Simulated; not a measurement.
According to r²SCAN in a plane-wave PAW code, BAsO4 in the tetragonal phase (I-4; B on 2d, As on 2a, O on 8g) relaxes to a = 4.486 Å, c = 6.812 Å. B has 4 nearest neighbours from 1.47 Å (tetrahedral); As has 4 nearest neighbours from 1.69 Å (tetrahedral).

The Kohn–Sham gap is 5.52 eV (indirect). The valence maximum lies at N and the conduction minimum at Γ. Electrons at the band edge weigh 0.59, 0.67, 0.67 mₑ (principal values). The hole mass is 1.3, 2.5, 4.0 mₑ (principal values).

The bulk modulus is 55.8 GPa.

The first step of the workflow began from a Materials Project structure, measured or hypothetical; the Crystallography Open Database files this formula in space group No. 82, but the cells were not matched. Its standing as an ambient phase is unchecked. The cell was relaxed with r²SCAN under the symmetry of its start; its stability against distortions is not shown here. Scalar-relativistic: spin–orbit coupling is off unless named, which matters more the heavier the elements.

Potentials: the later of the program's two PAW sets.
